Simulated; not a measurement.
According to DFT-r²SCAN with PAW potentials, FeBiO3 in the trigonal phase (R3c; Fe on 6a, Bi on 6a, O on 18b) relaxes to a = 5.578 Å, c = 13.867 Å. Fe has 6 nearest neighbours from 1.95 Å (octahedral). Its formation energy from the elements is -1.45 eV/atom, with no fitted shifts.

The Kohn–Sham gap is 1.93 eV (indirect). Electrons at the band edge weigh 3.5, 3.8, 3.8 mₑ (principal values). The hole mass is 0.73, 2.9, 4.7 mₑ (principal values). The magnetic state found is antiferromagnetic.

The bulk modulus is 1000 kbar. Bader charges are Fe +1.82, Bi +1.96, O -1.26 e.

The r²SCAN relaxation kept the symmetry of its start, as lowered by the spin order. Spin order of the final state: antiferromagnetic, chosen from 4 collinear starts compared on coarse meshes (ties went to the first, and starts can fall back to one state), not a proven ground state. Textbook magnetic order: antiferromagnetic. Other orbital occupations within this spin state were not tried. No Hubbard U is applied. The references are the lowest solids computed at this level, not always the standard phases (solids in place of the gases). Spin–orbit coupling is left out wherever it is not named.

Potentials: the later of the program's two PAW sets.
